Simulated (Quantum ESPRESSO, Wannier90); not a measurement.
# Al2O3 (C2/m): Wannier90 run

Cell from Materials Project (mp-7048), symmetrised, no further relaxation. COD (Crystallography Open Database) has the formula in 3 space groups, this one among them (matched by group alone). Level: PBEsol, no spin polarisation, no spin-orbit coupling; pw.x of Quantum ESPRESSO at 68 Ry with PseudoDojo potentials, 6×4×6 k-points, Wannier90. Density: 12×6×12 mesh, cold smearing 0.01 Ry.

On the energy scale of pw.x, whose zero is arbitrary, the valence-band maximum lies at 6.84 eV.

Input w.win:

```
num_bands = 24
num_wann = 24
exclude_bands = 25-58
num_iter = 1000
conv_tol = 1.0e-6
conv_window = 4
num_cg_steps = 20
write_hr = true
write_u_matrices = true
auto_projections = true
begin unit_cell_cart
ang
    0.0000000000    2.9074800000    0.0000000000
   -1.3644390000    0.0000000000    5.4468640000
    5.8964000000   -1.4537400000    0.0000000000
end unit_cell_cart
begin atoms_frac
Al  -0.0904700000  0.2043500000 -0.1809400000
Al   0.0904700000 -0.2043500000  0.1809400000
Al  -0.3419700000  0.3174600000  0.3160600000
Al   0.3419700000 -0.3174600000 -0.3160600000
O   -0.1606800000 -0.1090100000 -0.3213600000
O    0.1606800000  0.1090100000  0.3213600000
O   -0.4952200000 -0.2575500000  0.0095600000
O    0.4952200000  0.2575500000 -0.0095600000
O    0.1734900000 -0.4330900000  0.3469800000
O   -0.1734900000  0.4330900000 -0.3469800000
end atoms_frac
mp_grid = 6 4 6
begin kpoints
0.0000000000 0.0000000000 0.0000000000
0.0000000000 0.0000000000 0.1666666667
0.0000000000 0.0000000000 0.3333333333
... (141 more lines: the 6x4x6 mesh through Gamma)
end kpoints
```

Input of pw2wannier90.x that gives the overlap and projection files (equivalent; here they were cut from one run over all bands):

```
&inputpp
  outdir = './out'
  prefix = 'pwscf'
  seedname = 'w'
  write_amn = .true.
  write_mmn = .true.
  atom_proj = .true.
  atom_proj_exclude = 1 2 3 4 5 6 7 8 9 10 11 12 13 14 15 16
/
```

Output w.wout (banner and timings cut):

```
                                    ------
                                    SYSTEM
                                    ------

                              Lattice Vectors (Ang)
                    a_1     0.000000   2.907480   0.000000
                    a_2    -1.364439   0.000000   5.446864
                    a_3     5.896400  -1.453740   0.000000

                   Unit Cell Volume:      93.37921  (Ang^3)

                        Reciprocal-Space Vectors (Ang^-1)
                    b_1     0.532798   2.161042   0.133466
                    b_2    -0.000000   0.000000   1.153542
                    b_3     1.065597  -0.000000   0.266932

 *----------------------------------------------------------------------------*
 |   Site       Fractional Coordinate          Cartesian Coordinate (Ang)     |
 +----------------------------------------------------------------------------+
 | al   1  -0.09047   0.20435  -0.18094   |   -1.34572   0.00000   1.11307    |
 | al   2   0.09047  -0.20435   0.18094   |    1.34572   0.00000  -1.11307    |
 | al   3  -0.34197   0.31746   0.31606   |    1.43046  -1.45374   1.72916    |
 | al   4   0.34197  -0.31746  -0.31606   |   -1.43046   1.45374  -1.72916    |
 | o    1  -0.16068  -0.10901  -0.32136   |   -1.74613   0.00000  -0.59376    |
 | o    2   0.16068   0.10901   0.32136   |    1.74613   0.00000   0.59376    |
 | o    3  -0.49522  -0.25755   0.00956   |    0.40778  -1.45374  -1.40284    |
 | o    4   0.49522   0.25755  -0.00956   |   -0.40778   1.45374   1.40284    |
 | o    5   0.17349  -0.43309   0.34698   |    2.63686   0.00000  -2.35898    |
 | o    6  -0.17349   0.43309  -0.34698   |   -2.63686   0.00000   2.35898    |
 *----------------------------------------------------------------------------*
                                ------------
                                K-POINT GRID
                                ------------

             Grid size =  6 x  4 x  6      Total points =  144

 *---------------------------------- MAIN ------------------------------------*
 |  Number of Wannier Functions               :                24             |
 |  Number of Objective Wannier Functions     :                24             |
 |  Number of input Bloch states              :                24             |
 |  Output verbosity (1=low, 5=high)          :                 1             |
 |  Timing Level (1=low, 5=high)              :                 1             |
 |  Optimisation (0=memory, 3=speed)          :                 3             |
 |  Length Unit                               :               Ang             |
 |  Post-processing setup (write *.nnkp)      :                 F             |
 |  Using Gamma-only branch of algorithms     :                 F             |
 *----------------------------------------------------------------------------*
 *------------------------------- WANNIERISE ---------------------------------*
 |  Total number of iterations                :              1000             |
 |  Number of CG steps before reset           :                20             |
 |  Trial step length for line search         :             2.000             |
 |  Convergence tolerence                     :         0.100E-05             |
 |  Convergence window                        :                 4             |
 |  Iterations between writing output         :                 1             |
 |  Iterations between backing up to disk     :               100             |
 |  Write r^2_nm to file                      :                 F             |
 |  Write xyz WF centres to file              :                 F             |
 |  Write on-site energies <0n|H|0n> to file  :                 F             |
 |  Use guiding centre to control phases      :                 F             |
 |  Use phases for initial projections        :                 F             |
 *----------------------------------------------------------------------------*
 *-------------------------------- PLOTTING ----------------------------------*
 |  Plotting Hamiltonian in WF basis          :                 T             |
 *----------------------------------------------------------------------------*

 *---------------------------------- K-MESH ----------------------------------*
 +----------------------------------------------------------------------------+
 |                    Distance to Nearest-Neighbour Shells                    |
 |                    ------------------------------------                    |
 |          Shell             Distance (Ang^-1)          Multiplicity         |
 |          -----             -----------------          ------------         |
 |             1                   0.183087                      2            |
 |             2                   0.288385                      2            |
 |             3                   0.301707                      2            |
 |             4                   0.366174                      2            |
 |             5                   0.371625                      4            |
 |             6                   0.377289                      2            |
 |             7                   0.407345                      2            |
 |             8                   0.452931                      4            |
       ... (lines left out)
 +----------------------------------------------------------------------------+
 | The b-vectors are chosen automatically                                     |
 | The following shells are used:                       1,  2,  3,  5         |
 +----------------------------------------------------------------------------+
 |                        Shell   # Nearest-Neighbours                        |
 |                        -----   --------------------                        |
 |                          1               2                                 |
 |                          2               2                                 |
 |                          3               2                                 |
 |                          4               4                                 |
 +----------------------------------------------------------------------------+
 | Completeness relation is fully satisfied [Eq. (B1), PRB 56, 12847 (1997)]  |
 +----------------------------------------------------------------------------+
 |                  b_k Vectors (Ang^-1) and Weights (Ang^2)                  |
 |                  ----------------------------------------                  |
 |            No.         b_k(x)      b_k(y)      b_k(z)        w_b           |
 |            ---        --------------------------------     --------        |
 |             1         0.177599    0.000000    0.044489    12.443046        |
 |             2        -0.177599    0.000000   -0.044489    12.443046        |
 |             3         0.000000    0.000000    0.288385     3.943847        |
 |             4         0.000000    0.000000   -0.288385     3.943847        |
 |             5        -0.177599    0.000000    0.243897     2.445471        |
 |             6         0.177599    0.000000   -0.243897     2.445471        |
 |             7         0.088800    0.360174    0.022244     1.927153        |
 |             8        -0.088800    0.360174   -0.022244     1.927153        |
 |             9        -0.088800   -0.360174   -0.022244     1.927153        |
 |            10         0.088800   -0.360174    0.022244     1.927153        |
 +----------------------------------------------------------------------------+
 |                           b_k Directions (Ang^-1)                          |
 |                           -----------------------                          |
 |            No.           x           y           z                         |
 |            ---        --------------------------------                     |
 |             1         0.177599    0.000000    0.044489                     |
 |             2         0.000000    0.000000    0.288385                     |
 |             3        -0.177599    0.000000    0.243897                     |
 |             4         0.088800    0.360174    0.022244                     |
 |             5        -0.088800    0.360174   -0.022244                     |
 +----------------------------------------------------------------------------+

 Starting a new Wannier90 calculation ...

 Reading overlaps from w.mmn

 Reading projections from w.amn

 *------------------------------- WANNIERISE ---------------------------------*
 +--------------------------------------------------------------------+<-- CONV
 | Iter  Delta Spread     RMS Gradient      Spread (Ang^2)            |<-- CONV
 +--------------------------------------------------------------------+<-- CONV

 ------------------------------------------------------------------------------
 Initial State
  WF centre and spread    1  ( -1.743968,  0.000000, -0.596297 )     0.53462354
  WF centre and spread    2  ( -1.723191, -0.000000, -0.556505 )     0.83916267
  WF centre and spread    3  ( -1.718613,  0.000000, -0.586022 )     0.88155827
  WF centre and spread    4  ( -1.721256,  0.000000, -0.618916 )     0.85862580
  WF centre and spread    5  (  1.743968, -0.000000,  0.596297 )     0.53462354
  WF centre and spread    6  (  1.723191,  0.000000,  0.556505 )     0.83916267
  WF centre and spread    7  (  1.718613, -0.000000,  0.586022 )     0.88155827
  WF centre and spread    8  (  1.721256, -0.000000,  0.618916 )     0.85862580
  WF centre and spread    9  (  0.406619, -1.453740, -1.402860 )     0.53172521
  WF centre and spread   10  (  0.424622, -1.453740, -1.384040 )     0.82919773
  WF centre and spread   11  (  0.421363, -1.453740, -1.399196 )     0.85274813
  WF centre and spread   12  (  0.442621, -1.453740, -1.393461 )     0.81117466
  WF centre and spread   13  ( -0.406619,  1.453740,  1.402860 )     0.53172521
  WF centre and spread   14  ( -0.424622,  1.453740,  1.384040 )     0.82919773
  WF centre and spread   15  ( -0.421363,  1.453740,  1.399196 )     0.85274813
  WF centre and spread   16  ( -0.442621,  1.453740,  1.393461 )     0.81117466
  WF centre and spread   17  (  2.639027,  0.000000, -2.361039 )     0.54017871
  WF centre and spread   18  (  2.626295, -0.000000, -2.344651 )     0.85655787
  WF centre and spread   19  (  2.652618, -0.000000, -2.326657 )     0.83734994
  WF centre and spread   20  (  2.633630,  0.000000, -2.392281 )     0.86192451
  WF centre and spread   21  ( -2.639027, -0.000000,  2.361039 )     0.54017871
  WF centre and spread   22  ( -2.626295,  0.000000,  2.344651 )     0.85655787
  WF centre and spread   23  ( -2.652618,  0.000000,  2.326657 )     0.83734994
  WF centre and spread   24  ( -2.633630, -0.000000,  2.392281 )     0.86192451
  Sum of centres and spreads (  0.000000,  0.000000, -0.000000 )    18.46965409

      0     0.185E+02     0.0000000000       18.4696540541  <-- CONV
        O_D=      0.0002901 O_OD=      5.9477057 O_TOT=     18.4696541 <-- SPRD
 ------------------------------------------------------------------------------
      1    -0.209E+00     0.2129518961       18.2607008660  <-- CONV
        O_D=      0.0003612 O_OD=      5.7386814 O_TOT=     18.2607009 <-- SPRD
      2    -0.119E-01     0.1018305898       18.2488032544  <-- CONV
        O_D=      0.0003272 O_OD=      5.7268177 O_TOT=     18.2488033 <-- SPRD
      3    -0.277E-02     0.0621743843       18.2460282598  <-- CONV
        O_D=      0.0003037 O_OD=      5.7240662 O_TOT=     18.2460283 <-- SPRD
      4    -0.931E-03     0.0366299527       18.2450969001  <-- CONV
        O_D=      0.0002974 O_OD=      5.7231411 O_TOT=     18.2450969 <-- SPRD
      5    -0.559E-03     0.0254871733       18.2445375983  <-- CONV
        O_D=      0.0002970 O_OD=      5.7225823 O_TOT=     18.2445376 <-- SPRD
       ... (lines left out)
    100    -0.726E-03     0.0294060353       15.6879074386  <-- CONV
        O_D=      0.0003241 O_OD=      3.1659250 O_TOT=     15.6879074 <-- SPRD
       ... (lines left out)
    200    -0.187E-02     0.0474072776       15.6491556511  <-- CONV
        O_D=      0.0003753 O_OD=      3.1271220 O_TOT=     15.6491557 <-- SPRD
       ... (lines left out)
    300    -0.655E-04     0.0091644457       15.1943759144  <-- CONV
        O_D=      0.0002142 O_OD=      2.6725034 O_TOT=     15.1943759 <-- SPRD
       ... (lines left out)
    400    -0.574E-04     0.0082823472       15.1827827167  <-- CONV
        O_D=      0.0002083 O_OD=      2.6609161 O_TOT=     15.1827827 <-- SPRD
       ... (lines left out)
    500    -0.119E-03     0.0103593451       15.1729887649  <-- CONV
        O_D=      0.0002102 O_OD=      2.6511202 O_TOT=     15.1729888 <-- SPRD
       ... (lines left out)
    600    -0.490E-04     0.0072463315       15.1670479853  <-- CONV
        O_D=      0.0002068 O_OD=      2.6451829 O_TOT=     15.1670480 <-- SPRD
       ... (lines left out)
    700    -0.677E-05     0.0042925901       15.1654110919  <-- CONV
        O_D=      0.0002060 O_OD=      2.6435467 O_TOT=     15.1654111 <-- SPRD
       ... (lines left out)
    787    -0.808E-06     0.0009190032       15.1650562958  <-- CONV
        O_D=      0.0002055 O_OD=      2.6431924 O_TOT=     15.1650563 <-- SPRD
    788    -0.733E-06     0.0008688583       15.1650555631  <-- CONV
        O_D=      0.0002055 O_OD=      2.6431917 O_TOT=     15.1650556 <-- SPRD
    789    -0.816E-06     0.0008707503       15.1650547474  <-- CONV
        O_D=      0.0002055 O_OD=      2.6431909 O_TOT=     15.1650547 <-- SPRD
             <<<     Delta < 1.000E-06  over  4 iterations     >>>
             <<< Wannierisation convergence criteria satisfied >>>
 Final State
  WF centre and spread    1  ( -2.040886, -0.003138, -0.561511 )     0.70933340
  WF centre and spread    2  ( -1.596286,  0.000992, -0.234088 )     0.60405189
  WF centre and spread    3  ( -1.633301, -0.307737, -0.779593 )     0.63042749
  WF centre and spread    4  ( -1.638427,  0.309913, -0.779686 )     0.62974378
  WF centre and spread    5  (  2.040886,  0.003138,  0.561511 )     0.70933340
  WF centre and spread    6  (  1.596286, -0.000992,  0.234088 )     0.60405191
  WF centre and spread    7  (  1.633301,  0.307737,  0.779593 )     0.63042748
  WF centre and spread    8  (  1.638427, -0.309913,  0.779686 )     0.62974378
  WF centre and spread    9  (  0.070702, -1.452259, -1.533655 )     0.62142674
  WF centre and spread   10  (  0.404695, -1.460905, -1.088648 )     0.66664734
  WF centre and spread   11  (  0.610887, -1.756542, -1.483483 )     0.60768944
  WF centre and spread   12  (  0.609635, -1.145164, -1.471920 )     0.60614083
  WF centre and spread   13  ( -0.070702,  1.452259,  1.533656 )     0.62142677
  WF centre and spread   14  ( -0.404695,  1.460905,  1.088648 )     0.66664735
  WF centre and spread   15  ( -0.610887,  1.756542,  1.483483 )     0.60768939
  WF centre and spread   16  ( -0.609635,  1.145164,  1.471921 )     0.60614084
  WF centre and spread   17  (  2.602383, -0.302722, -2.570423 )     0.64042749
  WF centre and spread   18  (  2.367361, -0.000002, -2.074181 )     0.60118532
  WF centre and spread   19  (  2.977370, -0.000002, -2.206727 )     0.62502984
  WF centre and spread   20  (  2.602384,  0.302725, -2.570424 )     0.64042383
  WF centre and spread   21  ( -2.602383,  0.302722,  2.570423 )     0.64042748
  WF centre and spread   22  ( -2.367361,  0.000002,  2.074181 )     0.60118533
  WF centre and spread   23  ( -2.977370,  0.000002,  2.206727 )     0.62502983
  WF centre and spread   24  ( -2.602384, -0.302725,  2.570424 )     0.64042382
  Sum of centres and spreads (  0.000000,  0.000000, -0.000000 )    15.16505478

         Spreads (Ang^2)       Omega I      =    12.521658339
        ================       Omega D      =     0.000205505
                               Omega OD     =     2.643190904
    Final Spread (Ang^2)       Omega Total  =    15.165054747
```
